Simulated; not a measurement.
## Is this MgCdTeS stable against decomposition?

Method: DFT PBE, scalar-relativistic, plane waves, PAW. All cells share a 420 eV cutoff and Γ-centred k meshes spaced at most about 0.3 Å⁻¹ (about 0.25 or finer for metals, 2π included). No spin polarisation.

Energies over the elements count from the elements' standard structures at the same level, with no fitted energy shifts.

All energies are static (0 K, no zero-point motion). No dispersion correction is applied, so the spacing and binding between layers, chains or molecules are poorly described (MgCdTeS P4/nmm). These runs have no spin–orbit coupling, which can matter for Te. The reference forms of S and Te are held partly by dispersion forces, which this level lacks.

The competitors are the elements and 23 reference phases of this chemical system (from databases or known types, among them Cd2S, Cd2TeS, CdS, CdS2, CdTe, Mg15Cd, Mg2Cd, Mg2TeS), relaxed at the same level; other known phases may be missing.

The candidate was reached from: LaNiBN type (P4/nmm).

```
Mg Cd Te S
1.0
     3.97899    0.00000    0.00000
     0.00000    3.97899    0.00000
     0.00000    0.00000   17.59984
Mg Cd Te S
2 2 2 2
Direct
  0.50000 0.00000 0.06160
  0.00000 0.50000 0.93840
  0.00000 0.50000 0.29528
  0.50000 0.00000 0.70472
  0.00000 0.00000 0.50000
  0.50000 0.50000 0.50000
  0.00000 0.50000 0.07811
  0.50000 0.00000 0.92189
```

Q: Into what would it decompose?

A: Its formation energy is -0.321 eV/atom. The lowest competing mixture at this composition is this:

| phase | space group | source | share of atoms | ΔE_f (eV/atom) |
| --- | --- | --- | --- | --- |
| CdTe | F-43m (No. 216) | COD | 0.5000 | -0.464 |
| MgS | Fm-3m (No. 225) | textbook type | 0.5000 | -1.444 |

The mixture lies at -0.954 eV/atom, and the candidate lies 0.63 eV/atom above it. The candidate matches no cell in the subsets of the Crystallography Open Database and the Materials Project at hand. A phase this far over the hull is unlikely to be made. It holds Te–Te nets (shortest 2.81 Å).
